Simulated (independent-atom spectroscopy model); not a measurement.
**Er₃Ni: electron backscattering and penetration**

Material: Er₃Ni, density 9.295 g/cm³ (from a DFT-relaxed cell). Monte Carlo simulation with 6000 electron tracks, free-atom Dirac elastic cross sections and the Joy-Luo stopping power; no straggling, secondaries or channelling.

Beam tilt 60° from the normal.

| beam (keV) | backscatter coefficient | mean exit energy / beam energy | depth holding 99 % of tracks (nm) | median deposition depth (nm) | radius holding 90 % of exits (nm) |
| --- | --- | --- | --- | --- | --- |
| 5 | 0.59 | 0.79 | 120 | 27 | 65 |
| 15 | 0.60 | 0.82 | 630 | 150 | 340 |
| 50 | 0.62 | 0.84 | 4200 | 1100 | 2200 |

Run: 1.6 s of CPU time on 1 thread of Intel(R) Xeon(R) Processor @ 2.60GHz (shared host), peak memory 0.87 GiB.
